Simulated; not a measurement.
Polymorphs of AlN, each relaxed with DFT-PBEsol with PAW potentials:

A: wurtzite (P6_3mc)
a = 3.1138 Å, b = 3.1138 Å, c = 4.9836 Å, α = 90.00°, β = 90.00°, γ = 120.00°

| atom | site | symmetry | x | y | z |
|---|---|---|---|---|---|
| Al | 2b | 3m. | 0.6667 | 0.3333 | 0.0036 |
| N | 2b | 3m. | 0.3333 | 0.6667 | 0.1216 |

B: rock salt (Fm-3m)
a = b = c = 4.0453 Å, α = β = γ = 90.00°

| atom | site | symmetry | x | y | z |
|---|---|---|---|---|---|
| Al | 4b | m-3m | 0.5000 | 0.5000 | 0.5000 |
| N | 4a | m-3m | 0.0000 | 0.0000 | 0.0000 |

Question: Rank these by energy per atom at 0 K (lowest first), as PBEsol gives it.

Answer: A (+0 meV/atom), B (+103 meV/atom)

Question: Give each one's gap.

Answer: A 4.09 eV; B 4.55 eV.

Not the usual ambient phase: B. All cells were relaxed under the symmetry of their starts (and spin orders); stability against distortions was not tested throughout.

Energies hold the estimated change up to a 700 eV cutoff; steps of a few meV lie near the error of the meshes.

Potentials: the later of the program's two PAW sets.
